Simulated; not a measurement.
CdF2 (fluorite, Fm-3m) under volume change, LDA in a plane-wave PAW code, scaled uniformly.

| V (Å³/atom) | E − E(relaxed) (meV/atom) | P (GPa) | gap on the k-mesh (eV) |
|---|---|---|---|
| 11.273 | 47.7 | 15.02 | 3.37 |
| 11.645 | 20.0 | 9.11 | 3.25 |
| 12.017 | 4.7 | 4.16 | 3.13 |
| 12.388 | 0.0 | 0.00 | 3.02 |
| 12.760 | 4.2 | -3.49 | 2.92 |
| 13.132 | 15.8 | -6.42 | 2.81 |
| 13.503 | 33.7 | -8.87 | 2.72 |

Question: What does a third-order Birch–Murnaghan fit give for V₀, B₀ and B′?

Answer: V₀ = 12.39 Å³/atom, B₀ = 127 GPa, B′ = 4.8.

Question: How does the gap respond to pressure near equilibrium?

Answer: dE_g/d ln V ≈ -3.6 eV, so dE_g/dP = −(dE_g/d ln V)/B₀ ≈ 28 meV/GPa (for the gap sampled on this mesh).

The cell was relaxed with LDA under the symmetry of its start; phonons on a q-mesh show no instability. Scalar-relativistic: spin–orbit coupling is off unless named, which matters more the heavier the elements.

Potentials: the later of the program's two PAW sets.
